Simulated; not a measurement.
RbAu:
```xyz
2
Lattice="4.0962 0.0000 0.0000 0.0000 4.0962 0.0000 0.0000 0.0000 4.0962" Properties=species:S:1:pos:R:3 pbc="T T T"
Rb     2.0481     2.0481     2.0481
Au     0.0000     0.0000     0.0000
```

Relaxed with r²SCAN. Special points in fractions of this cell's reciprocal vectors: Γ (0.000, 0.000, 0.000); X (0.000, 0.500, 0.000); M (0.500, 0.500, 0.000); R (0.500, 0.500, 0.500).

### Question
List the band energies nearest the valence-band maximum at these points for r²SCAN with spin–orbit coupling in a plane-wave PAW code.

### Answer
In eV from the valence-band maximum; about four levels below and three above (degenerate sets whole), none deeper than 8.9 eV; points with the same levels are listed once.

| k | below | above |
|---|---|---|
| Γ | -2.38 -2.38 -2.38 -2.38 -2.06 -2.06 | 5.08 5.08 5.08 5.08 |
| X | -2.09 -2.09 -1.48 -1.48 | 0.49 0.49 5.00 5.00 |
| M | -2.00 -2.00 -1.26 -1.26 | 2.55 2.55 3.06 3.06 |
| R | -1.94 -1.94 -1.94 -1.94 0.00 0.00 | 1.41 1.41 2.12 2.12 2.12 2.12 |

Space group Pm-3m (CsCl type). The first step of the workflow began from a Materials Project structure, measured or hypothetical; the Crystallography Open Database files this formula in space group No. 221, but the cells were not matched. Whether it is the stable phase at ambient conditions was not checked. The cell was relaxed with r²SCAN under the symmetry of its start; whether a distortion lowers the energy is not shown.

Potentials: the later of the program's two PAW sets.
